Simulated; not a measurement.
The relaxed structure here is a generated cell of Hf: the first start was made by placing the elements on the sites of a structure type, and the end was not matched to a known phase here, so it may be hypothetical. Known forms of Hf include space group No. 194.

One stationary structure of Hf. Space group Fd-3m (No. 227), diamond type. These are PBEsol (plane waves to 420 eV, PAW, scalar-relativistic) values and carry that method's errors.

```xyz
2
Lattice="0.0000 3.1890 3.1890 3.1890 0.0000 3.1890 3.1890 3.1890 0.0000" Properties=species:S:1:pos:R:3 pbc="T T T"
Hf     1.5945     1.5945     1.5945
Hf     0.0000     0.0000     0.0000
```

```yaml
volume_per_atom: 32.43 Å³
density: 9.14 g/cm³
band_gap: zero (metallic)
Density of states at the Fermi level: about 2.6 states/eV/atom (0.05 eV Fermi–Dirac broadening, 13×13×13 k-mesh)
shortest_distances: Hf–Hf 2.76 Å
k-mesh: 13×13×13
```

Band energies at high-symmetry points (eV from the Fermi level; labels of this space group; no spin-orbit coupling), from −5 eV up to 1.9 eV:

| point | energies |
|---|---|
| Γ | -0.44 -0.44 0.15 0.15 0.15 |
| X | -1.48 -1.48 -1.06 -1.06 0.31 0.31 |
| U | -1.74 -1.38 -1.20 -0.70 -0.11 1.24 1.58 |
| K | -1.74 -1.38 -1.20 -0.70 -0.11 1.24 1.58 |
| L | -3.01 -0.96 -0.39 -0.39 0.04 0.18 0.18 |
| W | -1.46 -1.46 -1.11 -1.11 0.99 0.99 1.18 1.18 |

No spin polarisation in the result. A magnetic state may lie lower.

The run could not lose the symmetry of its start: the end is stationary, and may be a saddle point rather than a minimum.

All atoms sit on sites fixed by symmetry, so only the cell could relax.
